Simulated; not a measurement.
How far is this Zn4O from the hull?

These are results of an electronic-structure code, DFT PBE, scalar-relativistic, plane waves, PAW, not measurements. All cells share a 420 eV cutoff and Γ-centred k meshes spaced about 0.3 Å⁻¹ or finer (0.25 for metals, 2π included). No spin polarisation.

Energies over the elements count from the elements' standard structures at the same level (O₂ as a molecule), with no fitted energy shifts.

All energies are static (0 K, no zero-point motion).

The competitors are the elements and 3 reference phases of this chemical system (from databases or known types: Zn5O12, ZnO, ZnO2), relaxed at the same level; other known phases may be missing.

The candidate was reached from: random cell.

```
Zn O
1.0
     3.03970    0.00000    0.00000
    -1.51985    2.63246    0.00000
     0.00000    0.00000    9.03705
Zn O
4 1
Cartesian
  0.0000 0.0000 0.1698
  0.0000 1.7550 6.3255
  1.5199 0.8775 4.1877
  0.0000 1.7550 2.1355
  0.0000 0.0000 7.2845
```

The lowest competing mixture at this composition:

```json
{"phase": "Zn", "space group": "-", "source": "element", "share of atoms": "0.6000", "ΔE_f (eV/atom)": "-0.0039"}
{"phase": "ZnO", "space group": "P6_3mc (No. 186)", "source": "COD", "share of atoms": "0.4000", "ΔE_f (eV/atom)": "-1.424"}
```

The lowest database cell of Zn (-0.0039) lies slightly below the reference, hence the non-zero entry.

**Question.** What are the hull's energy here, the candidate's formation energy and its margin?

**Answer.** The hull lies at -0.572 eV/atom, the weighted sum of the last column. The candidate has -0.428 eV/atom, which is 144 meV/atom above it. The candidate matches no cell in the subsets of the Crystallography Open Database and the Materials Project at hand. It is metastable at best. Phonons aren't part of this comparison.
